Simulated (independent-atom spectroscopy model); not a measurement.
## X-ray reflectivity of SiO₂ / CaF₂ / ZrN / Al₂O₃

Simulated: specular X-ray reflectivity by Parratt recursion with Névot-Croce roughness and Henke factors; no beam divergence or background; θ is the grazing angle of incidence, not 2θ. Photon energy 17479.3 eV; layers from the top.

```
layer  density (g/cm³)  thickness (nm)  roughness of its top (nm)
 SiO₂             1.92            37.4                       0.18
 CaF₂             3.01            20.2                       0.56
  ZrN             6.04            3.48                       0.31
Al₂O₃             3.95       substrate                       0.38
```

(θ (°), log₁₀ R): (0.060, 0.00), (0.070, 0.00), (0.080, 0.00), (0.090, -0.01), (0.100, -0.08), (0.110, -0.03), (0.120, -0.11), (0.130, -0.11), (0.140, -1.11), (0.150, -0.80), (0.160, -1.40), (0.170, -1.37), (0.180, -1.34), (0.190, -2.63), (0.200, -1.90), (0.210, -1.84), (0.220, -2.56), (0.230, -1.80), (0.240, -1.76), (0.250, -2.44), (0.260, -2.42), (0.270, -2.21), (0.280, -3.05), (0.290, -2.72), (0.300, -2.28), (0.310, -2.66), (0.320, -2.87), (0.330, -2.40), (0.340, -2.58), (0.350, -3.72), (0.360, -3.00), (0.370, -2.95), (0.380, -4.15), (0.390, -3.09), (0.400, -2.82), (0.410, -3.27), (0.420, -3.66), (0.430, -3.09), (0.440, -3.27), (0.450, -5.11), (0.460, -3.66), (0.470, -3.55), (0.480, -4.83), (0.490, -3.78), (0.500, -3.40), (0.510, -3.74), (0.520, -5.78), (0.530, -3.95), (0.540, -3.86), (0.550, -4.43), (0.560, -4.40), (0.570, -4.13), (0.580, -4.56), (0.590, -4.97), (0.600, -4.13), (0.610, -4.02), (0.620, -4.47), (0.630, -5.63), (0.640, -4.34), (0.650, -4.24)

The reflectivity stays below one half from 0.14° on. Away from its ends the grid shows 17 minima deeper than 0.02 in log₁₀ R, and log₁₀ R is -4.2 at 0.65°. Above the critical angle this step would barely resolve the fastest fringes.
